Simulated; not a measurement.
The relaxed structure here is a generated cell of CoSi2: the first start was made by placing the elements on the sites of a structure type, and the end was not matched to a known phase here, so it may be hypothetical. Known forms of CoSi2 include space group No. 225.

A relaxed structure of CoSi2. The numbers are results of r2SCAN (plane waves to 500 eV, PAW, scalar-relativistic), not measurements.

```cif
data_Co4Si8
_chemical_formula_sum 'Si8 Co4'
_space_group_name_H-M_alt 'P 1'
_space_group_IT_number 1
_cell_length_a 3.93890
_cell_length_b 3.93890
_cell_length_c 12.20661
_cell_angle_alpha 90.000
_cell_angle_beta 90.000
_cell_angle_gamma 125.755
loop_
_space_group_symop_operation_xyz
  'x, y, z'
loop_
_atom_site_label
_atom_site_type_symbol
_atom_site_fract_x
_atom_site_fract_y
_atom_site_fract_z
_atom_site_occupancy
Si1 Si 0.19873 0.80127 0.75000 1
Si2 Si 0.80127 0.19873 0.25000 1
Si3 Si 0.50000 0.50000 0.50000 1
Si4 Si 0.50000 0.50000 0.00000 1
Si5 Si 0.11107 0.88893 0.36403 1
Si6 Si 0.11107 0.88893 0.13597 1
Si7 Si 0.88893 0.11107 0.63597 1
Si8 Si 0.88893 0.11107 0.86403 1
Co1 Co 0.21667 0.78333 0.92373 1
Co2 Co 0.21667 0.78333 0.57627 1
Co3 Co 0.78333 0.21667 0.07627 1
Co4 Co 0.78333 0.21667 0.42373 1
```

Question: Determine the symmetry and give the standard cell with its independent sites.

Answer: Space group Cmcm (No. 63); a = 3.5915 Å, b = 7.0115 Å, c = 12.2066 Å, α = β = γ = 90.00°

```json
[
 {"atom": "Si", "site": "4c", "symmetry": "m2m", "x": "0.0000", "y": "0.1987", "z": "0.7500"},
 {"atom": "Si", "site": "4b", "symmetry": "2/m..", "x": "0.0000", "y": "0.5000", "z": "0.0000"},
 {"atom": "Si", "site": "8f", "symmetry": "m..", "x": "0.0000", "y": "0.1111", "z": "0.1360"},
 {"atom": "Co", "site": "8f", "symmetry": "m..", "x": "0.0000", "y": "0.2167", "z": "0.5763"}
]
```

Question: Give the shortest distances between elements (the closest pairs, up to four, under 3.6 Å).

Answer: Co–Si 2.12 Å; Si–Si 2.57 Å; Co–Co 2.63 Å.

| Quantity | Result |
|---|---|
| Volume per atom | 12.81 Å³ |
| Band gap | no gap (metallic) |
| Density of states at the Fermi level | about 0.27 states/eV/atom (0.05 eV Fermi–Dirac broadening, 12×12×3 k-mesh) |
| Magnetic moment | zero (the starting moments vanished) |

No spin polarisation in the result: the starting moments vanished. A magnetic state may lie lower.

The run could not lose the symmetry of its start: the end is stationary, and may be a saddle point rather than a minimum.
